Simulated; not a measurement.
**Scan of one atom of the cell for MgSe (rock salt)**

Relaxed MgSe (rock salt):

```yaml
crystal:
  lattice:
    - [0.00000, 2.73663, 2.73663]
    - [2.73663, 0.00000, 2.73663]
    - [2.73663, 2.73663, 0.00000]
  atoms:
    - { symbol: Se, position: [0.00000, 0.00000, 0.00000] }
    - { symbol: Mg, position: [0.50000, 0.50000, 0.50000] }
```

In this cell atom 2 (Mg, nearest neighbour Se at 2.737 Å; its periodic images, 3.9 Å or more away, move with it) is moved by s towards the nearest neighbour, unit vector (0.000, -1.000, 0.000); all other atoms and the cell stay fixed.

Level of theory: r2SCAN (plane waves to 500 eV, PAW, scalar-relativistic). k mesh 8×8×8 (Γ-centred), Fermi-Dirac smearing 0.05 eV. Energies are smeared free energies. Compression counts positive. Left out: 2 of 11 points, with atoms too close for the PAW data. F∥ is the force on the atom along that direction. MgSe was relaxed with its symmetry unable to fall. The PAW data are the program's earlier set. ΔE is measured from the undisplaced structure.

```
s (Å)   ΔE (eV/cell)  P (GPa)  F∥ (eV/Å)
------  ------------  -------  ---------
-0.656         1.206     14.9      6.081
-0.492         0.492      7.4      2.930
-0.328         0.164      3.0      1.259
-0.164         0.033      0.7      0.437
0.000          0.000      0.0      0.000
0.164          0.033      0.7     -0.437
0.328          0.164      3.0     -1.259
0.492          0.492      7.4     -2.930
0.656          1.206     14.9     -6.081
```

What the scan shows:

Energy at s = 0.656 Å: 1206 meV/cell
Force along the line at s = -0.656 Å: 6.08 eV/Å
Symmetry of the curve: even: the same for both signs
Shape of the curve: a single well with its minimum at or next to zero displacement

(A displaced cell: forces are minus the slopes of the energy, force constants its curvatures, and phonons follow from these.)
